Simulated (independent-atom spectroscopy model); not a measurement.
## Microprobe k-ratios of Li₂TiFe₃O₈

Material: Li₂TiFe₃O₈, density 3.905 g/cm³ (from a DFT-relaxed cell). k-ratios are calculated against notional pure-element standards by Monte Carlo with 8000 tracks; absorption is included, secondary fluorescence is not, and H to Be give no line. Absorption of lines under 1 keV comes from tables that are poor there, so their k-ratios are uncertain by tens of per cent; lines near an edge of the matrix are ill-defined too.

Input settings:

```yaml
task: "epma"
elements: ["Li", "Ti", "Fe", "O"]
counts: [2, 1, 3, 8]
density: 3.905   # g/cm^3
beam_energy: 25.0   # keV
take_off_angle: 40   # deg
```

Beam 25 keV at normal incidence, take-off angle 40°.

```tsv
line	mass share (%)	k-ratio	k / mass fraction	escaping fraction	mean depth (nm)
Ti Kα	13.4	0.122	0.91	0.93	1000
Fe Kα	46.9	0.428	0.91	0.95	960
O Kα	35.8	0.120	0.33	0.12	1200
```

Run: 3.8 s of CPU time on 1 thread of Intel(R) Xeon(R) Processor @ 2.60GHz (shared host), peak memory 0.87 GiB. The time includes the standards where they had not yet been cached.
